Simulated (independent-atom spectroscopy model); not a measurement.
# Neutron scattering length density of TiZnH₁₂O₆F₆

Material: TiZnH₁₂O₆F₆, density 2.038 g/cm³ (from a DFT-relaxed cell). Computed from tabulated neutron scattering lengths and cross sections; absorption goes as the wavelength, and magnetic scattering is left out.

Wavelength 1.798 Å, hydrogen as the natural mixture.

```
Scattering length density                                : 0.958 × 10⁻⁶ Å⁻²
Critical q                                               : 0.00694 Å⁻¹
Absorption coefficient                                   : 0.0412 cm⁻¹
Incoherent coefficient                                   : 3.54 cm⁻¹
N × coherent cross section (no crystal structure)        : 0.279 cm⁻¹
1/e length, absorption and incoherent                    : 2.80 mm
X-ray scattering length density at Cu Kα (rₑNΣf₁, Henke) : 17.1 × 10⁻⁶ Å⁻²
```
